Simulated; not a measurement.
# Calculated ⁹⁷Mo nuclear quadrupole resonance for SiMo3 at a changed volume

Cell: a structure deposited in the COD, relaxed with PBE at fixed cell and then changed (volume scaled by 0.98, ions relaxed).

```cif
data_SiMo3
_symmetry_space_group_name_H-M 'Pm-3n'
_symmetry_Int_Tables_number 223
_cell_length_a 4.8602
_cell_length_b 4.8602
_cell_length_c 4.8602
_cell_angle_alpha 90.000
_cell_angle_beta 90.000
_cell_angle_gamma 90.000
loop_
_atom_site_label
_atom_site_type_symbol
_atom_site_symmetry_multiplicity
_atom_site_Wyckoff_symbol
_atom_site_fract_x
_atom_site_fract_y
_atom_site_fract_z
Si Si 2 a 0.0000 0.0000 0.0000
Mo Mo 6 c 0.2500 0.0000 0.5000
```

One atom of each set is listed.

Computed with an electronic-structure code: DFT, PBE, plane waves and PAW, scalar-relativistic, 420 eV cutoff, Γ-centred 10×10×10 k-points, Fermi–Dirac smearing 0.05 eV.

⁹⁷Mo: I = 5/2, Q = 255.0 mb (year-2017 value). Static lattice, zero field.

(1) Predict the zero-field ⁹⁷Mo lines of each site.

(2) And for Mo-95 (I = 5/2, Q = -22.00 mb) on Mo?

Answers

(1) For I = 5/2 and η = 0 the lines are 3|C_Q|/20 and twice that; η pulls their ratio below 2.

```tsv
site	atoms	V_zz (10²¹ V/m²)	C_Q (MHz)	η	line frequencies (MHz)
Mo	6	4.69	28.9	0.00	4.34, 8.68
```

(2) C_Q scales with Q to -2.50 MHz, with lines at 0.374, 0.749 MHz.

An axis of threefold or higher order runs through Mo, so V_zz lies along it and η is zero.

The run finds no gap above 0.1 eV (a metal, or nearly one), so the gradients can move by 10 % or more with the k-mesh. Without spin–orbit coupling (the program notes it for Mo) the gradients can shift by some per cent, and by up to a factor of two, as the program warns. At this changed cell the PBE pressure is 7 GPa.

Timing: the run behind this (8 atoms in its input) took 16 s of wall time on one thread of Intel Xeon 6975P-C (Granite Rapids), with a peak memory of 0.63 GiB. Command: `dft run input.yaml --threads 1 --pin off --max-ram 3072MiB --backend cpu --events-out ev --progress --plain --runs-dir out`. The host was shared with other jobs. The program was a development build.
